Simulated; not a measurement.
Level of theory: DFT PBE, scalar-relativistic, plane waves, PAW. Cutoff 420 eV, Γ-centred meshes of about 0.25 Å⁻¹ or finer for metals and 0.3 Å⁻¹ for insulators (2π included), Gaussian smearing. No spin polarisation.

A search for Si3Bi2TeSe2 relaxed 23 candidates briefly (structure types from databases with the species swapped, cells proposed by chemical analogy and random cells on Wyckoff sites, of up to 8 atoms) and refined the best few, then tested the leader with random kicks and phonons.

The zero of energy is the elements' standard structures at the same level; no fitted shifts are applied.

Question: What is the best cell found for Si3Bi2TeSe2?

Answer: Space group Cm (No. 8), monoclinic, a = 6.885 Å, b = 3.814 Å, c = 15.733 Å, β = 101.7°. Around Si on its first site lie 1 Se at 2.43 Å, 2 Si at 2.58 Å and 2 Se at 2.80 Å; around Si on its second site lie 3 Si at 2.39–2.44 Å and 2 Si at 2.58 Å; around Bi on its first site lie 3 Se at 2.97–3.01 Å and 3 Te at 3.24–3.25 Å; Te has 6 Bi at 3.16–3.25 Å and 6 Te at 3.81–3.94 Å; Se on its first site has 1 Si at 2.37 Å and 3 Bi at 2.97–3.01 Å; 3 more sites not described. It came from a cell proposed by chemical analogy (P-3m1), after a further fall when its atoms were moved at random. Its energy over the elements is +0.05 eV/atom, and it has no gap on the mesh. It still has imaginary phonons, to 66i cm⁻¹, so a distorted form should lie lower (phonons of metals hang on the k mesh). With its atoms moved at random it came back.

Space group Cm (No. 8). a = 6.885 Å, b = 3.814 Å, c = 15.733 Å, α = 90.00°, β = 101.70°, γ = 90.00°
```csv
atom,site,symmetry,x,y,z
Si,2a,m,0.8915,0.5000,0.5989
Si,2a,m,0.7589,0.0000,0.4920
Si,2a,m,0.0538,0.0000,0.4337
Bi,2a,m,0.6125,0.0000,0.1513
Bi,2a,m,0.3159,0.5000,0.8537
Te,2a,m,0.2162,0.0000,0.9994
Se,2a,m,0.9945,0.0000,0.2798
Se,2a,m,0.1483,0.0000,0.6911
```

It is the lowest found for this formula, but the separate elements lie lower; larger cells weren't tried. These runs have no spin–orbit coupling, which can matter for Bi and Te. The reference forms of Se and Te are held partly by dispersion forces, which this level lacks. The runs of the search kept here took about 210 CPU minutes on Intel(R) Xeon(R) Gold 6455B (Sapphire Rapids), a shared host. Some candidate types were left out of the draw beforehand, so a known form may be missing.
